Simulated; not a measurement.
MoP$_{4}$Si$_{2}$:
```xyz
7
Lattice="3.4712 0.0000 0.0000 -1.7356 3.0062 0.0000 0.0000 0.0000 45.0000" Properties=species:S:1:pos:R:3 pbc="T T F"
P      0.0000     2.0041    17.8125
Si     1.7356     1.0021    18.8363
P      1.7356     1.0021    21.0769
Mo     0.0000     0.0000    22.5000
P      1.7356     1.0021    23.9231
Si     1.7356     1.0021    26.1637
P      0.0000     2.0041    27.1875
```
Free-standing layer in the xy plane with vacuum along z and no interaction between images.

Relaxed with PBE. Special points in fractions of this cell's reciprocal vectors: Γ (0.000, 0.000, 0.000); M (0.500, 0.000, 0.000); K (0.333, 0.333, 0.000).

Problem. List the band energies nearest the valence-band maximum at these points for PBE (plane waves, PAW).

Solution. In eV from the valence-band maximum; about four levels below and three above (degenerate sets whole), none deeper than 8.9 eV; points with the same levels are listed once.

| k | below | above |
|---|---|---|
| Γ | -1.01 -1.01 -0.97 -0.97 -0.25 | 2.60 2.60 2.73 2.73 |
| M | -2.31 -1.20 -0.95 -0.80 | 1.39 1.47 1.51 |
| K | -2.02 -1.83 -1.72 0.00 | 0.68 1.50 2.44 |

Space group P-6m2 (MA2Z4 (prismatic core, outer Z over the empty site)-type). The layer was typed in or built on a layer type; whether it exists free-standing was not checked. Symmetry was held in the PBE relaxation; its stability against distortions is not shown here. The run is not spin-polarised. Spin–orbit coupling is left out wherever it is not named.

Potentials: the later of the program's two PAW sets.
